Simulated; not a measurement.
The relaxed structure here is a generated cell of Ni: the first start was made by a random draw of sites in a space group, and the end was not matched to a known phase here, so it may be hypothetical. Known forms of Ni include space group No. 225.

The end point of a relaxation of Ni. All values below come from PBEsol (plane waves to 420 eV, PAW, scalar-relativistic).

```xyz
3
Lattice="2.3046 0.0000 0.0000 0.0000 2.3531 0.0000 0.0000 0.0000 6.3730" Properties=species:S:1:pos:R:3 pbc="T T T"
Ni     0.0000     1.1765     5.2349
Ni     0.0000     1.1765     1.1381
Ni     0.0000     0.0000     3.1865
```

Find the space group and the Wyckoff positions (tolerance 0.01 Å).

Space group Pmmm (No. 47); a = 2.3046 Å, b = 2.3531 Å, c = 6.3730 Å, α = 90.00°, β = 90.00°, γ = 90.00°

| atom | site | symmetry | x | y | z |
|---|---|---|---|---|---|
| Ni | 2r | mm2 | 0.0000 | 0.5000 | 0.1786 |
| Ni | 1c | mmm | 0.0000 | 0.0000 | 0.5000 |

Give the shortest distances between elements (the closest pairs, up to four, under 3.6 Å).

Ni–Ni 2.28 Å.

```yaml
volume_per_atom: 11.52 Å³
density: 8.46 g/cm³
band_gap: zero (metallic)
Density of states at the Fermi level: about 1.9 states/eV/atom (0.05 eV Fermi–Dirac broadening, 20×20×8 k-mesh)
magnetic_moment: net 0.49 μB/atom, ferromagnetic
```

Spin state reached: ferromagnetic (net 0.49 μB/atom), from parallel starting moments; other spin orders were not run from this start.

The run could not lose the symmetry of its start, so the end can be a saddle point.
